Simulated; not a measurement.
Data:

TaS2:
```cif
data_S2Ta
_chemical_formula_sum 'Ta1 S2'
_space_group_name_H-M_alt 'P-3m1'
_space_group_IT_number 164
_space_group_name_Hall '-P 3 2"'
_cell_length_a 3.37077
_cell_length_b 3.37077
_cell_length_c 6.01388
_cell_angle_alpha 90.000
_cell_angle_beta 90.000
_cell_angle_gamma 120.000
loop_
_atom_site_label
_atom_site_type_symbol
_atom_site_symmetry_multiplicity
_atom_site_Wyckoff_symbol
_atom_site_fract_x
_atom_site_fract_y
_atom_site_fract_z
_atom_site_occupancy
Ta1 Ta 1 a 0.00000 0.00000 0.00000 1
S1 S 2 d 0.33333 0.66667 0.25218 1
```

This is the r²SCAN+D4-relaxed structure.

Q: All from r²SCAN+D4 (plane waves, PAW), unless another level is named. Give the electronic character.

A: metallic (no gap).

Q: And the density of states at the Fermi level?

A: 0.51 states/eV per atom (mean over ±0.08 eV).

Q: Give the formation energy from the elements (no fitted shifts).

A: -1.20 eV/atom.

Q: Give the gap with spin–orbit coupling.

A: none (metallic).

This is a known high-temperature phase of the composition, computed here at zero pressure and temperature. The cell was relaxed with r²SCAN+D4 under the symmetry of its start; its stability against distortions is not shown here. The run is not spin-polarised. With an odd number of electrons in the cell and no spin polarisation, the count alone makes it a metal. The references are the lowest solids computed at this level, not always the standard phases. Spin–orbit coupling is left out wherever it is not named.

Potentials: the earlier of the program's two PAW sets. The files were generated under PBE; for other functionals the program regenerates the frozen cores, and for LDA and PBEsol the local potential too.
